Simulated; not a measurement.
LaAlO3 (cubic perovskite, space group No. 221), a = 3.7381 Å, b = 3.7381 Å, c = 3.7381 Å, α = 90.00°, β = 90.00°, γ = 90.00°.

This is the LDA-relaxed structure.

Task: All from LDA in a plane-wave PAW code, unless another level is named. Predict the band gap.

Result: 3.52 eV (indirect).

Task: And the valence-band maximum?

Result: at R.

Task: And the weight of the conduction-edge state by species (Voronoi cells)?

Result: La 55 %, O 45 %.

Space group Pm-3m (cubic perovskite). This is a known high-temperature phase of the composition, computed here at zero pressure and temperature. The LDA relaxation kept the symmetry of its start. At this level the phase is dynamically unstable (imaginary phonons). Spin–orbit coupling is left out wherever it is not named.

Potentials: the earlier of the program's two PAW sets. The files were generated under PBE; for other functionals the program regenerates the frozen cores, and for LDA and PBEsol the local potential too.
